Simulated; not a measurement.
Question: Name crystals whose computed values (plane-wave PAW PBEsol) fall in these windows: ε∞ 11 to 14; gap (eV) 0.64 to 0.79.

Answer: 

```json
[
 {"crystal": "FeBiO3, Amm2 (Bi on 2b, Fe on 2a, O on 2b, O on 4d)", "ε∞": "12.8", "gap (eV)": "0.74"}
]
```
Others may fit too.

Spin orders computed, not proven ground states: FeBiO3, Amm2 (Bi on 2b, Fe on 2a, O on 2b, O on 4d) antiferromagnetic. Typed or built starts, not in the databases checked: FeBiO3, Amm2 (Bi on 2b, Fe on 2a, O on 2b, O on 4d). Not the usual ambient phase: FeBiO3, Amm2 (Bi on 2b, Fe on 2a, O on 2b, O on 4d). The cell was relaxed under the symmetry of its start. No Hubbard U is applied. Spin–orbit coupling is left out wherever it is not named.

Potentials: the earlier of the program's two PAW sets. The files were generated under PBE; for other functionals the program regenerates the frozen cores, and for LDA and PBEsol the local potential too.
